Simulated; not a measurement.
Starting cell, Al₅W (space group P6_322):

```
Al5W
1.0
    4.83998     0.00000     0.00000
   -2.41999     4.19154     0.00000
    0.00000     0.00000     8.75417
Al W
10 2
Cartesian
  0.00000   0.00000   6.56563
  0.00000   0.00000   2.18854
  0.00000   2.79436   6.56563
  2.41999   1.39718   2.18854
  0.81857   1.41780   0.00000
  4.02141   1.41780   4.37708
  3.20284   0.00000   0.00000
  1.60142   2.77374   4.37708
 -1.60142   2.77374   0.00000
  1.63713   0.00000   4.37708
  0.00000   2.79436   2.18854
  2.41999   1.39718   6.56563
```

A phonon eigenvector at Γ is frozen into this cell: atom i moves by Q times the vector below, so Q is the largest atomic displacement, in Å. The cell is held.

| atom | x | y | z |
|---|---|---|---|
| Al1 | 0.000 | 0.000 | -0.255 |
| Al2 | 0.000 | 0.000 | 0.255 |
| Al3 | 0.000 | 0.000 | -1.000 |
| Al4 | 0.000 | 0.000 | 1.000 |
| Al5 | -0.034 | -0.059 | 0.000 |
| Al6 | -0.034 | 0.059 | 0.000 |
| Al7 | 0.068 | 0.000 | 0.000 |
| Al8 | -0.034 | -0.059 | 0.000 |
| Al9 | -0.034 | 0.059 | 0.000 |
| Al10 | 0.068 | 0.000 | 0.000 |
| W11 | 0.000 | 0.000 | -0.002 |
| W12 | 0.000 | 0.000 | 0.002 |

All values below come from LDA (plane waves to 420 eV, PAW, scalar-relativistic). k mesh 9×9×5 (Γ-centred), Fermi-Dirac smearing 0.05 eV. E stands for the smeared free energy. With partly filled bands, energies and forces of such displacements shift with the k mesh and the smearing. Al5W is run without spin polarisation. Al5W was relaxed with its symmetry unable to fall. Spin-orbit coupling is left out, though W is heavy. This structure of Al5W comes from the Materials Project and wasn't matched to a measured cell, so whether it has been observed is unchecked. ΔE is measured from the undisplaced structure. The last digit holds for this mesh only.

```json
[
 {"Q (Å)": "-0.2800", "ΔE (meV/cell)": "864.7"},
 {"Q (Å)": "-0.2333", "ΔE (meV/cell)": "594.5"},
 {"Q (Å)": "-0.1867", "ΔE (meV/cell)": "377.7"},
 {"Q (Å)": "-0.1400", "ΔE (meV/cell)": "211.2"},
 {"Q (Å)": "-0.0933", "ΔE (meV/cell)": "withheld"},
 {"Q (Å)": "-0.0467", "ΔE (meV/cell)": "23.3"},
 {"Q (Å)": "0.0000", "ΔE (meV/cell)": "0.0"},
 {"Q (Å)": "0.0467", "ΔE (meV/cell)": "23.3"},
 {"Q (Å)": "0.0933", "ΔE (meV/cell)": "withheld"},
 {"Q (Å)": "0.1400", "ΔE (meV/cell)": "211.2"},
 {"Q (Å)": "0.1867", "ΔE (meV/cell)": "377.7"},
 {"Q (Å)": "0.2333", "ΔE (meV/cell)": "594.5"},
 {"Q (Å)": "0.2800", "ΔE (meV/cell)": "864.7"}
]
```

**Question.** Fit an even polynomial form (powers 2, 4) to the given rows and predict ΔE at Q = -0.0933.

**Answer.** Least squares on the 11 given rows: ΔE = (10680)·Q² + (4410)·Q⁴, in meV/cell with Q in Å; root-mean-square residual 0.16 meV/cell. At -0.0933 the fit gives 93.3 meV/cell; the calculation gives 93.4 meV/cell, so the interpolation is off by -0.1 (-0.1 %). The quadratic term alone would give 93.0 meV/cell.

(A displaced cell: forces are minus the slopes of the energy, force constants its curvatures, and phonons follow from these.)
